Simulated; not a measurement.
Data:

MgO in space group P-6m2 (No. 187; Mg on 1a, O on 1f), a = 2.899 Å, b = 2.899 Å, c = 2.645 Å, α = 90.00°, β = 90.00°, γ = 120.00°.

This is the HSE06-relaxed structure.

Problem. All from the unnamed program at the HSE06 level (PAW), unless another level is named. Estimate the smallest direct gap on the standard path.

Solution. 5.37 eV.

Problem. And the conduction-band minimum?

Solution. at Γ.

Problem. Next, the valence-band maximum?

Solution. at K.

The cell is a constructed one: a structure type filled with these elements; the Crystallography Open Database copy checked does not list it. It is not the phase usual at ambient conditions (space group No. 225). Symmetry was held in the HSE06 relaxation; its stability against distortions is not shown here. The hybrid was solved on a coarse mesh, the path and, where they were found, the r²SCAN edge points; its band edges are the extreme levels among these.

Potentials: the later of the program's two PAW sets.
